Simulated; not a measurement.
CdGeAs₂:
```cif
data_As8Cd4Ge4
_chemical_formula_sum 'Cd4 Ge4 As8'
_space_group_name_H-M_alt 'I-42d'
_space_group_IT_number 122
_space_group_name_Hall 'I -4 2bw'
_cell_length_a 5.98103
_cell_length_b 5.98103
_cell_length_c 11.29868
_cell_angle_alpha 90.000
_cell_angle_beta 90.000
_cell_angle_gamma 90.000
loop_
_atom_site_label
_atom_site_type_symbol
_atom_site_symmetry_multiplicity
_atom_site_Wyckoff_symbol
_atom_site_fract_x
_atom_site_fract_y
_atom_site_fract_z
_atom_site_occupancy
Cd1 Cd 4 a 0.00000 0.00000 0.00000 1
Ge1 Ge 4 b 0.00000 0.00000 0.50000 1
As1 As 8 d 0.25000 0.22129 0.37500 1
```
(The calculation used a cell of 8 atoms; values per cell refer to that cell.)

Relaxed at zero pressure with plane-wave PAW r²SCAN.

### Question
The volume is lowered by 9 % and shape and atoms relax at that volume. What pressure results, and how do the axes share the change?

### Answer
7.2 GPa; a -2.8 %, b -2.8 %, c -3.7 %; the energy rises by 47 meV/atom.

### Question
The gap sampled on the k-mesh is 0.10 eV before. And after?

### Answer
0.65 eV.

### Question
Give the new structure.

### Answer

Space group I-42d (No. 122); a = 5.8146 Å, b = 5.8146 Å, c = 10.8789 Å, α = 90.00°, β = 90.00°, γ = 90.00°

```tsv
atom	site	symmetry	x	y	z
Cd	4a	-4..	0.0000	0.0000	0.0000
Ge	4b	-4..	0.0000	0.0000	0.5000
As	8d	.2.	0.2500	0.2224	0.3750
```

The phase is kept; no other phase was compared at this pressure.

Symmetry was held in the r²SCAN relaxation. Scalar-relativistic: spin–orbit coupling is off unless named, which matters more the heavier the elements.

Potentials: the later of the program's two PAW sets.
